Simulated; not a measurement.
Ti₂CH₂O₂:
```
CELL_PARAMETERS angstrom
      3.04675     0.00000     0.00000
     -1.52338     2.63856     0.00000
      0.00000     0.00000    40.00000
ATOMIC_POSITIONS crystal
  H  0.33333 0.66667 0.41578
  O  0.33333 0.66667 0.43985
  Ti 0.66667 0.33333 0.47139
  C  0.00000 0.00000 0.50000
  Ti 0.33333 0.66667 0.52861
  O  0.66667 0.33333 0.56015
  H  0.66667 0.33333 0.58422
```
The layer is periodic in x and y and isolated along z.

Relaxed with r²SCAN+D4.

Q: All from r²SCAN+D4 in a plane-wave PAW code, unless another level is named. Give the electronic character.

A: metallic.

Q: Predict the work function.

A: 1.95 eV.

Space group P-3m1 (M2XT2 MXene (fcc sites)-type). The layer was typed in or built on a layer type; whether it exists free-standing was not checked. Symmetry was held in the r²SCAN+D4 relaxation; its stability against distortions is not shown here. The run is not spin-polarised. Without spin polarisation and U, an open-shell compound can come out a false metal.

Potentials: the later of the program's two PAW sets.
